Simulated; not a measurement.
**YMgF3: balancing the decomposition**

Computed with DFT PBE, scalar-relativistic, plane waves, PAW. All cells share a 420 eV cutoff and Γ-centred k meshes spaced at most about 0.3 Å⁻¹ (2π included). No spin polarisation.

The zero of energy is the elements' standard structures at the same level (F₂ as a molecule); no fitted shifts are applied.

These are static total energies at zero pressure.

A trial structure of YMgF3 (reached from: RbBiO3 type (Pm-3m); relaxed: space group Pm-3m (No. 221), a = 4.513 Å) has a formation energy of -2.865 eV/atom. At its composition the lowest mixture among the elements and 9 reference phases computed alike (others may be missing) consists of these:

```
     phase   source  ΔE_f (eV/atom)
Mg (solid)  element          -0.002
YF3 (Pnma)      COD          -4.114
```

The lowest database cell of Mg (-0.002) lies slightly below the reference, hence the non-zero entry.

Problem. Write the balanced decomposition and find its energy per atom, per formula unit and per mole of formula units.

Solution. Balancing Y, Mg and F gives YMgF3 → Mg + YF3. The left side holds 5 atoms, and the products take 1/5 (Mg) and 4/5 (YF3) of them. The mixture therefore lies at 1/5 × (-0.002) + 4/5 × (-4.114) = -3.292 eV/atom. The reaction energy is -3.292 − (-2.865) = -0.427 eV/atom. Times 5 atoms that is -2.135 eV per YMgF3, and times 96.485 it is -206 kJ per mole of YMgF3. Decomposition is downhill, so the trial structure is unstable against this mixture.
